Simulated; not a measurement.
Data:

CrO2:
```
CELL_PARAMETERS angstrom
      4.44420     0.00000     0.00000
      0.00000     4.44420     0.00000
      0.00000     0.00000     2.92159
ATOMIC_POSITIONS crystal
  Cr 0.00000 0.00000 0.00000
  Cr 0.50000 0.50000 0.50000
  O  0.30366 0.30366 0.00000
  O  0.19634 0.80366 0.50000
  O  0.69634 0.69634 0.00000
  O  0.80366 0.19634 0.50000
```
Starting moments (μB, in the order of the atoms Cr Cr O O O O): 2.1 2.1 -0.1 -0.1 -0.1 -0.1.

This is the PBE-relaxed structure.

**Question.** All from DFT-PBE with PAW potentials, unless another level is named. Estimate the electronic character.

**Answer.** metallic (no gap).

**Question.** And the density of states at the Fermi level?

**Answer.** 0.18 states/eV per atom (mean over ±0.08 eV).

**Question.** Next, the formation energy from the elements (no fitted shifts)?

**Answer.** -1.89 eV/atom.

Space group P4_2/mnm (rutile). The PBE relaxation kept the symmetry of its start. The final state is ferromagnetic, chosen from 5 collinear starts compared on coarse meshes (ties went to the first, and starts can fall back to one state), not a proven ground state. Textbook magnetic order: ferromagnetic. No Hubbard U is applied. The compound may be a true metal, but semilocal functionals without U, or a wrong spin order, can also close a gap. The references are the lowest solids computed at this level, not always the standard phases (solids in place of the gases).

Potentials: the later of the program's two PAW sets.
